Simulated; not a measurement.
In₃Ru in space group P4_2/mnm (No. 136; In on 8j, In on 4c, Ru on 4f) at seven volumes, plane-wave PAW r²SCAN, shape and atoms relaxed at each. One row is withheld.

| V (Å³/atom) | P (GPa) |
|---|---|
| 20.467 | ? |
| 21.142 | 6.71 |
| 21.817 | 3.07 |
| 22.492 | 0.00 |
| 23.166 | -2.58 |
| 23.841 | -4.73 |
| 24.516 | -6.52 |

Task: Fit the shown pressures and predict the withheld one.

Result: Third-order Birch–Murnaghan: P = (3/2)B₀(x^(7/2) − x^(5/2))[1 + (3/4)(B′ − 4)(x − 1)] with x = (V₀/V)^(2/3). Least squares on the six rows gives V₀ = 22.491 Å³/atom, B₀ = 93.37 GPa, B′ = 4.88. At V = 20.467, x = 1.0649 and P = 11.09 GPa. The run itself gave 11.03 GPa.

The first step of the workflow began from a Materials Project structure, measured or hypothetical; the Crystallography Open Database copy checked does not list it. Its standing as an ambient phase is unchecked. The r²SCAN relaxation kept the symmetry of its start; its stability against distortions is not shown here. No spin polarisation was allowed.

Potentials: the later of the program's two PAW sets.
